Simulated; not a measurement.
GeI$_{2}$ (CdI2 type, P-3m1) at seven volumes, LDA in a plane-wave PAW code, shape and atoms relaxed at each. One row is withheld.

| V (Å³/atom) | P (GPa) | gap on the k-mesh (eV) |
|---|---|---|
| 30.020 | 2.76 | 1.50 |
| 31.010 | 1.60 | 1.58 |
| 32.000 | 0.70 | 1.65 |
| 32.989 | 0.00 | 1.73 |
| 33.979 | -0.52 | 1.80 |
| 34.969 | ? | ? |
| 35.958 | -0.99 | 1.84 |

Problem. Fit the shown pressures and predict the withheld one.

Solution. P = (3/2)B₀(x^(7/2) − x^(5/2))[1 + (3/4)(B′ − 4)(x − 1)] with x = (V₀/V)^(2/3). Least squares on the six rows gives V₀ = 33.000 Å³/atom, B₀ = 18.7 GPa, B′ = 10.08. At V = 34.969, x = 0.9621 and P = -0.80 GPa. The run itself gave -0.82 GPa.

Problem. Do the same for the gap.

Solution. A parabola in y = ln(V/V₀) gives E_g = 1.73 + (1.9)y + (-6)y² eV; at y = 0.0580 that is 1.82 eV. The run gave 1.83 eV.

The workflow started from an entry of the Crystallography Open Database (COD), which files this formula under 2 space groups. Whether it is the stable phase at ambient conditions was not checked. Symmetry was held in the LDA relaxation; of distortions, only those at the zone centre were tested. A crystal of weakly bound layers computed without a dispersion correction: the cell and the soft elastic constants depend strongly on that. Spin–orbit coupling is left out wherever it is not named.

Potentials: the later of the program's two PAW sets.
